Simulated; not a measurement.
Input and command of a plane-wave DFT calculation:

```yaml
crystal:
  lattice:
    - [2.3154992109, 1.3368540927, 7.57]
    - [-2.3154992109, 1.3368540927, 7.57]
    - [0.0, -2.6737081854, 7.57]
  atoms:
    - { symbol: Ba, position: [0.0780370667, 0.3371604545, 0.3198024789] }
    - { symbol: Ba, position: [0.755, 0.755, 0.755] }
    - { symbol: P, position: [0.5, 0.5, 0.5] }
    - { symbol: Cl, position: [0.0, 0.0, 0.0] }
basis:
  ecutwfc: 420
kpoints:
  mp_grid: { grid: [6, 6, 6] }
hamiltonian:
  xc: lda
scf:
  occupations: { method: gaussian, width: 0.05 }
output:
  forces: true
  stress: true
  eigenvalues: true
  write_density: true
  write_potential: true
  elf: true
  volumetric_format: npy
```

```bash
dft run input.yaml --threads 1 --pin off --max-ram 2560MiB --backend cpu --events-out ev --progress --plain --runs-dir out
```

Processor: Arm Neoverse V1, 1 thread, on a host shared with other jobs.

Question: Estimate time, memory and problem size.

Answer: About 55 s on 1 thread of Arm Neoverse V1, with other jobs on the host, peak memory 0.51 GiB. It solves 20 bands at 112 k points (the mesh reduced by symmetry) with about 2743 plane waves, in 7 SCF iterations.
